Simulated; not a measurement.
AlGaAs$_{2}$:
```
CELL_PARAMETERS angstrom
      4.01076     0.00000     0.00000
      0.00000     4.01076     0.00000
      0.00000     0.00000     5.65959
ATOMIC_POSITIONS crystal
  Ga 0.00000 0.00000 0.00000
  As 0.50000 0.00000 0.25024
  Al 0.50000 0.50000 0.50000
  As 0.00000 0.50000 0.74976
```

PBEsol (plane waves, PAW) gives a gap of 1.01 eV without spin–orbit coupling, maximum at Γ, minimum at Γ.

### Question
What happens when spin–orbit coupling is switched on?

### Answer
The gap decreases by 0.10 eV, to 0.91 eV; maximum at Γ, minimum at Γ.

### Question
Give the electron effective mass with spin–orbit coupling.

### Answer
0.068, 0.068, 0.11 mₑ (principal values).

### Question
Give the hole effective mass with spin–orbit coupling.

### Answer
0.11, 0.12, 0.39 mₑ (principal values).

Space group P-4m2. The start of the workflow was typed in or built on a structure type; neither database checked (COD, Materials Project) lists it. Whether it is the stable phase at ambient conditions was not checked. The cell was relaxed with PBEsol under the symmetry of its start; its stability against distortions is not shown here.

Potentials: the earlier of the program's two PAW sets. The files were generated under PBE; for other functionals the program regenerates the frozen cores, and for LDA and PBEsol the local potential too.
